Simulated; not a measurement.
CaO (CsCl type), relaxed and computed with several functionals (plane waves, PAW).

```tsv
functional	a (Å)	gap (eV)	ΔH_f (eV/atom)	B₀ by P(V) fit (GPa)
r²SCAN	2.903	3.27	-2.72	122
PBE	2.934	2.78	-2.44	107
PBEsol	2.888	2.69	-2.55	118
```

Not the usual ambient phase: CaO, CsCl type. Unstable at this level: CaO, CsCl type with r²SCAN; CaO, CsCl type with PBEsol. All cells were relaxed under the symmetry of their starts (and spin orders); stability against distortions was not tested throughout.

Potentials: the earlier of the program's two PAW sets. The files were generated under PBE; for other functionals the program regenerates the frozen cores, and for LDA and PBEsol the local potential too.

The program is a plane-wave DFT code.

Formation energies count from the lowest solids of the elements computed at the same level, not from gases.
